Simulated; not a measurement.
## Mn2GaCu3 and its competing phases

These are results of DFT PBE, scalar-relativistic, plane waves, PAW, not measurements. Settings: cutoff 420 eV, Γ-centred meshes spaced at most about 0.3 Å⁻¹, and about 0.25 Å⁻¹ or finer for metals (2π included), Gaussian smearing. Spin is collinear in cells that carry moments; the others ran without spin or lost their moments.

Energies over the elements count from the elements' standard structures at the same level, with no fitted energy shifts.

Temperature and zero-point effects are left out. Another magnetic order may lie lower.

The competitors are the elements and 16 reference phases of this chemical system (from databases or known types, among them Ga2Cu, Ga3Cu, Ga4Cu9, GaCu2, GaCu3, GaCu4, Mn2Ga5, Mn2GaCu3), relaxed at the same level; other known phases may be missing.

The candidate was reached from: random cell.

```
Ga Cu Mn
1.0
     4.84991    0.00000    0.00000
     0.00000    4.84991    0.00000
     0.00000    0.00000    4.93642
Ga Cu Mn
1 3 2
Direct
  0.00000 0.00000 0.50000
  0.50000 0.00000 0.00000
  0.00000 0.50000 0.00000
  0.00000 0.00000 0.00000
  0.50000 0.00000 0.50000
  0.00000 0.50000 0.50000
```

Problem. Where does it stand against these competitors?

Solution. Not stable. Its formation energy is 0.824 eV/atom. The lowest competing mixture at this composition is this:

| phase | space group | source | share of atoms | ΔE_f (eV/atom) |
| --- | --- | --- | --- | --- |
| Mn | - | element | 0.3333 | 0.000 |
| GaCu3 | P6_3/mmc (No. 194) | Materials Project | 0.6667 | -0.096 |

The mixture lies at -0.064 eV/atom, and the candidate lies 0.89 eV/atom above it. The candidate matches no cell in the subsets of the Crystallography Open Database and the Materials Project at hand. A phase this far over the hull is unlikely to be made. It carries parallel moments up to 3.7 μB.
